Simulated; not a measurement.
Input:

SnO2:
```
CELL_PARAMETERS angstrom
      4.75989     0.00000     0.00000
      0.00000     4.75989     0.00000
      0.00000     0.00000     3.20084
ATOMIC_POSITIONS crystal
  Sn 0.00000 0.00000 0.00000
  Sn 0.50000 0.50000 0.50000
  O  0.30591 0.30591 0.00000
  O  0.80591 0.19409 0.50000
  O  0.19409 0.80591 0.50000
  O  0.69409 0.69409 0.00000
```

This is the r²SCAN-relaxed structure.

Question: All from r²SCAN (plane waves, PAW), unless another level is named. Estimate the electronic dielectric constant ε∞ (DFPT).

Answer: 4.00 (xx = yy), 4.35 (zz).

Question: Give the static dielectric constant ε0 (ions relaxed, cell fixed).

Answer: 11.9 (xx = yy), 9.58 (zz).

Question: What about the Bader charges?

Answer: Sn +2.62, O -1.31 e.

Question: What about the Born charges (a third of the trace)?

Answer: Sn +4.27, O -2.14 e.

Space group P4_2/mnm (rutile). The cell was relaxed with r²SCAN under the symmetry of its start; of distortions, only those at the zone centre were tested. Scalar-relativistic: spin–orbit coupling is off unless named, which matters more the heavier the elements.

Potentials: the later of the program's two PAW sets.
